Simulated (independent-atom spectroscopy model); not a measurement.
## Data sheet for NdSi₃Rh from an independent-atom model

Density 6.278 g/cm³ (from a DFT-relaxed cell); formula mass 331 g/mol; mass fractions Nd 43.5 %, Si 25.4 %, Rh 31.0 %.

**Photoelectron survey.** Simulated survey. Each area is atoms × Dirac-Hartree-Slater cross section × dipole angular factor (unpolarised light) × TPP-2M mean free path, with flat transmission and tabulated elemental binding energies, so there are no chemical shifts. The TPP-2M gap parameter is set to 0, which shortens the paths if the solid is an insulator. Listed are full shells bound by more than 14 eV, with kinetic energy above 150 eV and area above 1 % of the strongest (a doublet is listed only if both partners pass the cuts on binding and kinetic energy, and then whole if its stronger partner passes 1 %); Auger lines and the 2s levels of N, O and F are left out, and shallow levels are bands in real solids.

Conditions: photon energy 1486.7 eV, 45° between source and analyser.

Peaks as binding energy (eV) (assignment, relative intensity): 21.1 (Nd 5p, 3.9), 37.5 (Nd 5s, 1.3), 47.3 (Rh 4p3/2, 6.3), 50.5 (Rh 4p1/2, 3.3), 81.4 (Rh 4s, 2.9), 99.2 (Si 2p3/2, 9.5), 99.8 (Si 2p1/2, 4.9), 120.5 (Nd 4d, 44.8), 149.7 (Si 2s, 14.2), 224.6 (Nd 4p3/2, 16.5), 243.3 (Nd 4p1/2, 7.8), 307.2 (Rh 3d5/2, 41.8), 311.9 (Rh 3d3/2, 28.7), 319.2 (Nd 4s, 6.1), 496.5 (Rh 3p3/2, 30.4), 521.3 (Rh 3p1/2, 15.1), 628.1 (Rh 3s, 9.8), 980.4 (Nd 3d5/2, 100.0), 1003.3 (Nd 3d3/2, 67.6).

**Electron-excited X-ray lines.** Calculated thin-foil intensities (RBEB ionisation, xraylib yields and rates) for an ideal detector. Only a fixed set of main lines is modelled (Kα, Kβ; from Sc Lℓ, Lη, Lα, Lβ1-4,6,15, Lγ1-3; from Gd Mα and Mβ, which are rough), and Siegbahn partners within 80 eV are merged at their weighted mean. Lines under 0.5 % are left out.

Conditions: 80 keV beam, spectrum up to 20 keV.

| energy (keV) | assignment | relative intensity |
| --- | --- | --- |
| 1.740 | Si Kα1,2 | 100.0 |
| 1.836 | Si Kβ1,3 | 2.8 |
| 2.377 | Rh Lℓ | 1.5 |
| 2.696 | Rh Lα1,2 | 39.6 |
| 2.834 | Rh Lβ1 | 14.3 |
| 2.906 | Rh Lβ3,4 | 3.3 |
| 3.001 | Rh Lβ2,15 | 2.6 |
| 3.144 | Rh Lγ1 | 0.98 |
| 3.364 | Rh Lγ2,3 | 0.57 |
| 4.633 | Nd Lℓ | 1.3 |
| 5.228 | Nd Lα1,2 | 32.7 |
| 5.722 | Nd Lβ1 | 14.2 |
| 5.723 | Nd Lβ4 | 2.1 |
| 5.829 | Nd Lβ3 | 3.2 |
| 6.090 | Nd Lβ2,15 | 5.4 |
| 6.604 | Nd Lγ1 | 2.4 |
| 6.894 | Nd Lγ2,3 | 1.3 |

**Electron mean free paths.** Computed with TPP-2M (inelastic) and free-atom Dirac partial waves (elastic, transport); the effective attenuation length for overlayers is L = λ(1 − 0.738 ω) with albedo ω = λ/(λ + λ_tr). The TPP-2M gap parameter is set to 0, which shortens the paths if the solid is an insulator. Both formulas are extrapolated above 2 keV.

TPP-2M valence count per formula unit: 30; free-electron plasmon energy 21.7 eV.

```
energy (eV)  inelastic λ (nm)  elastic (nm)  transport (nm)  albedo  attenuation length (nm)
        200             0.646         0.355            1.25   0.341                    0.483
        351             0.898         0.482            1.92   0.318                    0.687
        700              1.44         0.706            3.72   0.279                     1.14
       1200              2.16         0.967            7.02   0.235                     1.78
       1400              2.43          1.06            8.50   0.222                     2.03
       1850              3.02          1.26            12.2   0.199                     2.58
       2000              3.22          1.32            13.5   0.192                     2.76
       3000              4.45          1.70            23.6   0.159                     3.93
```

**Photon attenuation.** Mixture-rule values, computed from tabulated elemental coefficients (Elam et al. 2002): photoabsorption, coherent and incoherent scattering.

| hν (keV) | μ/ρ (cm²/g) | half-value layer (mm) | photo (%) | coherent (%) | incoherent (%) |
| --- | --- | --- | --- | --- | --- |
| 9.13 | 179.6 | 0.00615 | 98.5 | 1.4 | 0.0 |
| 14.7 | 50.68 | 0.0218 | 96.8 | 3.1 | 0.2 |
| 15 | 48.04 | 0.0230 | 96.7 | 3.1 | 0.2 |
| 30 | 16.13 | 0.0684 | 95.5 | 3.8 | 0.7 |
| 40 | 7.500 | 0.147 | 93.1 | 5.3 | 1.6 |
| 50 | 9.915 | 0.111 | 95.9 | 2.8 | 1.2 |
| 80 | 2.898 | 0.381 | 91.3 | 4.5 | 4.2 |
| 122.1 | 0.9840 | 1.12 | 81.9 | 6.2 | 11.8 |
| 125 | 0.9292 | 1.19 | 81.2 | 6.3 | 12.5 |
| 661.7 | 0.07914 | 14.0 | 10.9 | 3.2 | 85.9 |
